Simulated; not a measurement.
**Does relaxation matter for the field gradients of InAs with Sb replacing In?**

Start: a supercell of InAs (zinc blende type, F-43m) built from an entry of the Crystallography Open Database (COD) (the entry's cell lengths or inner coordinates differ somewhat from later room-temperature determinations), with all atoms left at the host's positions.

```cif
data_In26SbAs27
_symmetry_space_group_name_H-M 'F-43m'
_symmetry_Int_Tables_number 216
_cell_length_a 18.1080
_cell_length_b 18.1080
_cell_length_c 18.1080
_cell_angle_alpha 90.000
_cell_angle_beta 90.000
_cell_angle_gamma 90.000
loop_
_atom_site_label
_atom_site_type_symbol
_atom_site_symmetry_multiplicity
_atom_site_Wyckoff_symbol
_atom_site_fract_x
_atom_site_fract_y
_atom_site_fract_z
Sb Sb 4 a 0.0000 0.0000 0.0000
In2 In 48 h 0.1667 0.0000 0.1667
In5 In 16 e 0.3333 0.8333 0.1667
In9 In 16 e 0.6667 0.6667 0.3333
In15 In 24 f 0.5000 0.6667 0.5000
As28 As 16 e 0.0833 0.9167 0.0833
As29 As 24 g 0.2500 0.9167 0.2500
As33 As 48 h 0.5833 0.7500 0.4167
As41 As 16 e 0.4167 0.5833 0.4167
As54 As 4 c 0.7500 0.2500 0.7500
```

One atom of each set is listed; the run and its k-mesh use a cell of 54 atoms with edges of 12.80, 12.80, 12.80 Å.

Level of theory: DFT, PBE, plane waves and PAW, scalar-relativistic, 420 eV cutoff, Γ-centred 2×2×2 k-points, Fermi–Dirac smearing 0.01 eV.

The largest force at the start is 0.52 eV/Å. Relaxing the ions at fixed cell moves them by 0.097 Å at most (atom 28, As) and 0.031 Å rms.

```
site  moved (Å)              first shell before               first shell after  V_zz before (10²¹ V/m²)  η before
  Sb      0.000                  4 As at 2.61 Å                  4 As at 2.71 Å                     0.00         –
 In2      0.033                  4 As at 2.61 Å             4 As at 2.61–2.62 Å                     2.45      0.07
 In5      0.004                  4 As at 2.61 Å                  4 As at 2.61 Å                    -0.37      0.00
 In9      0.003                  4 As at 2.61 Å                  4 As at 2.61 Å                    -0.33      0.00
In15      0.005                  4 As at 2.61 Å                  4 As at 2.61 Å                     0.17      0.75
As28      0.097  1 Sb at 2.61 Å, 3 In at 2.61 Å  3 In at 2.62 Å, 1 Sb at 2.71 Å                    11.57      0.00
As29      0.007                  4 In at 2.61 Å                  4 In at 2.61 Å                     2.31      0.13
As33      0.007                  4 In at 2.61 Å                  4 In at 2.61 Å                    -0.47      0.50
As41      0.000                  4 In at 2.61 Å                  4 In at 2.61 Å                   -0.086      0.00
```

**Question.** How do the gradients change?

**Answer.** 

```csv
site,V_zz after,η after,change of V_zz
Sb,0.00,–,0.00
In2,2.42,0.43,-0.03
In5,-0.35,0.00,+0.02
In9,-0.17,0.00,+0.16
In15,-0.29,0.70,–
As28,8.22,0.00,-3.35
As29,0.61,0.48,-1.70
As33,-0.21,0.30,+0.26
As41,-0.045,0.00,+0.04
```

The largest change of V_zz along a kept axis is on As28, from 11.57 to 8.22. In per cent, |V_zz| changes by -1 on In, -74 to -29 on As (all sites that start above 2). Where |V_zz| stays above 0.1 and the axes keep their order, η moves most on In2, from 0.07 to 0.43. On As33 V_xx and V_yy change places (or their axes turn by over 50°), so the two values of η hide a larger change. On In15 the largest principal value lies along another axis in the second run, so the two V_zz can't be compared directly. Other sites without a gradient aren't listed.

The run isn't spin-polarised, and a state with spin may lie lower. The defect repeats with the cell of 54 atoms, so it feels its images: sites between two images don't show the values beside a lone defect, and zeros or small values of η there can come from the images' arrangement. The defect cell has no gap above 0.1 eV on its mesh, so the values can hang on the smearing and the k-mesh. Without spin–orbit coupling (the program notes it for In and Sb) the gradients can shift by some per cent, and by up to a factor of two, as the program warns.
Before: The neighbours have not yet relaxed around the defect (largest force 0.52 eV/Å), so a real crystal will differ.
After: The relaxation keeps the site symmetry -43m of the start, so the impurity can't leave its site; a distortion that would localise the partly filled state isn't explored.

Time and hardware: of two timed runs behind this (inputs of 54 atoms), the shorter took 2.1 min of wall time and the longer 7 min, on 4 threads of Arm Neoverse V1. Launch command: `dft run input.yaml --threads 4 --pin off --max-ram 8192MiB --backend cpu --events-out ev --progress --plain --runs-dir out`. The machines were shared with other jobs. The program was a development build.
